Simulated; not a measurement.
Data:

CdWO₄:
```xyz
12
Lattice="5.0804 0.0000 0.0000 0.0000 6.0118 0.0000 -0.1047 0.0000 5.1143" Properties=species:S:1:pos:R:3 pbc="T T T"
Cd     2.4617     4.1649     3.8358
Cd     2.5140     1.8470     1.2786
W     -0.0785     1.0563     3.8358
W     -0.0262     4.9555     1.2786
O      4.0588     0.5802     0.2630
O      0.9170     5.4316     4.8513
O      0.9693     0.5802     2.2942
O      4.0065     5.4316     2.8202
O      3.7900     2.1941     3.1469
O      1.1857     3.8177     1.9674
O      1.1334     2.1941     4.5246
O      3.8424     3.8177     0.5897
```

This is the PBE-relaxed structure. x, y and z are the axes in which the lattice vectors are written.

All from the unnamed program at the PBE level (PAW), unless another level is named. Estimate the band gap.

2.95 eV (indirect).

Give the formation energy from the elements (no fitted shifts).

-1.85 eV/atom.

And the smallest direct gap on the standard path?

3.01 eV.

What about the valence-band maximum?

off the standard path, at k = (0.188, -0.500, 0.438) in fractions of the reciprocal vectors.

Next, the conduction-band minimum?

off the standard path, at k = (-0.083, -0.500, 0.208) in fractions of the reciprocal vectors.

Space group P2/c. The first step of the workflow began from a Materials Project structure, measured or hypothetical; the Crystallography Open Database files this formula in space group No. 13, but the cells were not matched. Whether it is the stable phase at ambient conditions was not checked. The cell was relaxed with PBE under the symmetry of its start; whether a distortion lowers the energy is not shown. No spin polarisation was allowed. No Hubbard U is applied. The references are the lowest solids computed at this level, not always the standard phases (solids in place of the gases). Scalar-relativistic: spin–orbit coupling is off unless named, which matters more the heavier the elements.

Potentials: the later of the program's two PAW sets.
